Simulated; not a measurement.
## AcSi2 in the AlB2-type structure

Method: PBE, scalar-relativistic; no spin polarisation; PAW, 600 eV, 10×10×8 k-mesh, Gaussian smearing of 0.05 eV. The datasets are the program's generated set soft_2.

```xyz
3
Lattice="4.2190 0.0000 0.0000 -2.1095 3.6538 0.0000 0.0000 0.0000 4.6113" Properties=species:S:1:pos:R:3 pbc="T T T"
Ac    0.0000    0.0000    0.0000
Si    0.0000    2.4359    2.3057
Si    2.1095    1.2179    2.3057
```

This is a trial structure made by placing the elements on a prototype's sites, so it needn't be the stable form.

Cell and atoms are those of this level's equilibrium.

Path: Γ–M–K–Γ–A–L–H–A | L–M | H–K, with Γ = (0.000, 0.000, 0.000), M = (0.500, 0.000, 0.000), K = (0.333, 0.333, 0.000), A = (0.000, 0.000, 0.500), L = (0.500, 0.000, 0.500), H = (0.333, 0.333, 0.500) in reciprocal vectors of the calculation's cell.

Q: Is it a metal or an insulator, and if it has a gap, where are the band edges on this path?

A: A metal: bands cross the Fermi level.

Levels between -6 and 6 eV from the Fermi level at the path's named points:
```tsv
point	below E_F (eV)	above E_F (eV)
Γ	-2.84 -2.84 -2.05 -1.66 -1.45	1.12 1.12 3.48 3.48 3.64 3.64 3.94 3.94 3.96 4.15 5.02
M	-3.30 -2.85 -2.20	0.05 1.76 1.94 2.88 4.39 4.48 4.95 5.60 5.63 5.80
K	-5.43 -2.03 -2.03	0.92 0.92 1.84 5.04 5.08 5.11 5.11 5.23 5.23 5.76
A	-5.09 -2.46 -2.46 -1.03 -0.39 -0.39	1.17 1.17 1.50 2.42 3.16 5.55 5.55 5.97 5.97
L	-4.03 -2.83 -1.43 -0.13	3.33 3.94 4.61 4.64 4.72 5.00 5.20 5.25 5.53 5.80 5.97
H	-3.90 -1.68 -1.68	1.74 2.45 2.45 3.84 4.25 4.25 4.27 5.03 5.03 5.85
```

The calculation's cell holds 29 valence electrons, an odd number. Without magnetic order each band takes two, so one stays part-filled and the crystal must be a metal.

These numbers lack spin–orbit coupling. Spin polarisation wasn't tried.

Timing: a run of the PBE single point behind this (3 atoms in its input) needed 20 s (wall time) on 2 threads of Intel Xeon 6975P-C (Granite Rapids). Command: `dft run input.yaml --threads 2 --pin off --max-ram 3072MiB --backend cpu --events-out ev --progress --plain --runs-dir out`. The host was shared, so the time is rough. The program was a development build.
